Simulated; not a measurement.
# MoS2 (space group P-6m2), frozen-phonon scan

Relaxed MoS2 trilayer (three S–Mo–S layers, with vacuum between the periodic images of the stack; space group P-6m2):

```
MoS2
1.0
    3.12150     0.00000     0.00000
   -1.56075     2.70330     0.00000
    0.00000     0.00000    27.64768
Mo S
3 6
Direct
  0.33333   0.66667   0.00000
  0.66667   0.33333   0.78171
  0.66667   0.33333   0.21829
  0.66667   0.33333   0.05622
  0.66667   0.33333   0.94378
  0.33333   0.66667   0.83795
  0.33333   0.66667   0.16205
  0.33333   0.66667   0.27442
  0.33333   0.66667   0.72558
```

The atoms are displaced by Q × the pattern below (from a DFPT mode at Γ, largest move 1; Q in Å), at fixed cell. It is one choice among 2 degenerate patterns.

| atom | x | y | z |
|---|---|---|---|
| Mo1 | 0.000 | 0.006 | 0.000 |
| Mo2 | 0.000 | 0.004 | 0.000 |
| Mo3 | 0.000 | 0.004 | 0.000 |
| S4 | 0.000 | 0.005 | 0.000 |
| S5 | 0.000 | 0.005 | 0.000 |
| S6 | 0.000 | -1.000 | 0.000 |
| S7 | 0.000 | -1.000 | 0.000 |
| S8 | 0.000 | 0.975 | 0.000 |
| S9 | 0.000 | 0.975 | 0.000 |

Calculation: LDA (plane waves to 420 eV, PAW, scalar-relativistic). k mesh 12×12×2 (Γ-centred), Fermi-Dirac smearing 0.05 eV. The energy includes the smearing's −TS. Stress and pressure are positive under compression and averaged over the whole cell, vacuum included. MoS2 is run without spin polarisation. MoS2 was relaxed with its symmetry unable to fall. This structure of MoS2 comes from the Materials Project and wasn't matched to a measured cell, so whether it has been observed is unchecked; the measured ambient cells at hand, with space group No. 194, are of the bulk crystal, not of a trilayer. ΔE is measured from the undisplaced structure.

```json
[
 {"Q (Å)": "-0.100", "ΔE (meV/cell)": "192.9", "P (GPa)": "0.28", "−dE/dQ from forces (eV/Å)": "3.858"},
 {"Q (Å)": "-0.083", "ΔE (meV/cell)": "134.0", "P (GPa)": "0.20", "−dE/dQ from forces (eV/Å)": "3.216"},
 {"Q (Å)": "-0.067", "ΔE (meV/cell)": "85.7", "P (GPa)": "0.12", "−dE/dQ from forces (eV/Å)": "2.573"},
 {"Q (Å)": "-0.050", "ΔE (meV/cell)": "48.2", "P (GPa)": "0.07", "−dE/dQ from forces (eV/Å)": "1.929"},
 {"Q (Å)": "-0.033", "ΔE (meV/cell)": "21.4", "P (GPa)": "0.03", "−dE/dQ from forces (eV/Å)": "1.286"},
 {"Q (Å)": "-0.017", "ΔE (meV/cell)": "5.4", "P (GPa)": "0.00", "−dE/dQ from forces (eV/Å)": "0.643"},
 {"Q (Å)": "0.000", "ΔE (meV/cell)": "0.0", "P (GPa)": "0.00", "−dE/dQ from forces (eV/Å)": "0.000"},
 {"Q (Å)": "0.017", "ΔE (meV/cell)": "5.4", "P (GPa)": "0.00", "−dE/dQ from forces (eV/Å)": "-0.642"},
 {"Q (Å)": "0.033", "ΔE (meV/cell)": "21.4", "P (GPa)": "0.03", "−dE/dQ from forces (eV/Å)": "-1.282"},
 {"Q (Å)": "0.050", "ΔE (meV/cell)": "48.1", "P (GPa)": "0.07", "−dE/dQ from forces (eV/Å)": "-1.922"},
 {"Q (Å)": "0.067", "ΔE (meV/cell)": "85.4", "P (GPa)": "0.12", "−dE/dQ from forces (eV/Å)": "-2.559"},
 {"Q (Å)": "0.083", "ΔE (meV/cell)": "133.4", "P (GPa)": "0.19", "−dE/dQ from forces (eV/Å)": "-3.194"},
 {"Q (Å)": "0.100", "ΔE (meV/cell)": "191.9", "P (GPa)": "0.28", "−dE/dQ from forces (eV/Å)": "-3.828"}
]
```

Derived quantities:

The energy at Q = 0.100 Å is 191.9 meV/cell. Space group of the distorted cell: Amm2 (No. 38), lowered from P-6m2. Shape of the curve: a single well with its minimum at or next to zero displacement. Harmonic wavenumber from the curvature (finite differences): 290 cm⁻¹.

(For displaced atoms, the force is minus the slope of the energy, and its curvature is a force constant, which sets phonon frequencies.)
